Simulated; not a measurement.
**TlBi: all-electron results**

```xyz
2
Lattice="3.9917 0.0000 0.0000 0.0000 3.9917 0.0000 0.0000 0.0000 3.9917" Properties=species:S:1:pos:R:3 pbc="T T T"
Tl    0.0000    0.0000    0.0000
Bi    1.9959    1.9959    1.9959
```

Atom numbers follow the list: Tl1, Bi2.

Structure from Materials Project entry mp-30083 (possibly hypothetical), not relaxed further.

Spin–orbit coupling is left out, though it moves levels of the heavy atoms by tenths of an eV or more.

Levels of theory: DFT, LDA, all-electron LAPW, scalar-relativistic; DFT, LDA, PAW with the program's default frozen-core files, scalar-relativistic.

For LAPW: a Γ-centred 10×10×10 k mesh, Fermi–Dirac smearing of 0.08 eV, basis error target 0.25 meV/atom, no spin polarisation. PAW takes a cutoff of 420 eV at this cell (files made with PBE, cores remade for this functional). The runs share mesh, smearing and spin set-up. Values come from LAPW unless marked.

| Item | Value |
| --- | --- |
| Bader charges (from the PAW run) | Tl1 +0.02, Bi2 -0.02 e |
| Band gap | none: bands cross the Fermi level, a metal |
| Volume per atom | 31.80 Å³ |

Question: Predict this quantity. Pressure at this cell.

Answer: -41.5 kbar.

Question: Density of states at the Fermi level (0.2 eV bin): what does the calculation give?

Answer: 1.34 states/eV per cell.

Question: Give the computed value. Löwdin charges (with 0.04 e of the cell spilling out of the atomic basis, so their sizes and signs hang on that basis).

Answer: Tl1 -0.25, Bi2 0.28 e.

Timing: of two timed runs behind this (inputs of 2 atoms), the shorter took 19 s of wall time and the longer 48 s, on one thread of Arm Neoverse V2. Launch command: `dft run input.yaml --threads 1 --pin off --max-ram 2048MiB --backend cpu --events-out ev --progress --plain --runs-dir out`. The hosts were shared, so the times are rough. The program was a development build.
